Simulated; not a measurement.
LaF:
```yaml
crystal:
  lattice:
    - [4.25464, 0.00000, 0.00000]
    - [-2.12732, 3.68462, 0.00000]
    - [0.00000, 0.00000, 5.18023]
  atoms:
    - { symbol: La, position: [0.33333, 0.66667, 0.25000] }
    - { symbol: La, position: [0.66667, 0.33333, 0.75000] }
    - { symbol: F, position: [0.33333, 0.66667, 0.75000] }
    - { symbol: F, position: [0.66667, 0.33333, 0.25000] }
```

Relaxed with LDA. Special points in fractions of this cell's reciprocal vectors: Γ (0.000, 0.000, 0.000); M (0.500, 0.000, 0.000); K (0.333, 0.333, 0.000); A (0.000, 0.000, 0.500); L (0.500, 0.000, 0.500); H (0.333, 0.333, 0.500).

Question: List the band energies nearest the Fermi level at these points for plane-wave PAW LDA.

Answer: In eV from the Fermi level; about four levels below and three above (degenerate sets whole), none deeper than 8.9 eV; points with the same levels are listed once.

```json
[
 {"k": "Γ", "below": "-7.49 -1.57 0.00 0.00", "above": "1.16 1.16 1.26"},
 {"k": "M", "below": "-7.68 -0.79 -0.69 -0.63", "above": "1.12 1.42 1.46"},
 {"k": "K", "below": "-7.78 -7.42 -1.82 -0.91", "above": "1.25 1.27 1.27"},
 {"k": "A", "below": "-8.55 -8.55 -8.55 -8.55 -0.10 -0.10", "above": "0.99 0.99 0.99 0.99"},
 {"k": "L", "below": "-7.91 -7.91 -0.43 -0.43", "above": "0.90 0.90 1.28 1.28"},
 {"k": "H", "below": "-7.63 -7.63 -0.53 -0.53", "above": "0.89 0.89 1.30 1.30"}
]
```

Space group P6_3/mmc. The first step of the workflow began from a Materials Project structure, measured or hypothetical; the Crystallography Open Database copy checked does not list it. Whether it is the stable phase at ambient conditions was not checked. The cell was relaxed with LDA under the symmetry of its start; whether a distortion lowers the energy is not shown. Scalar-relativistic: spin–orbit coupling is off unless named, which matters more the heavier the elements.

Potentials: the later of the program's two PAW sets.
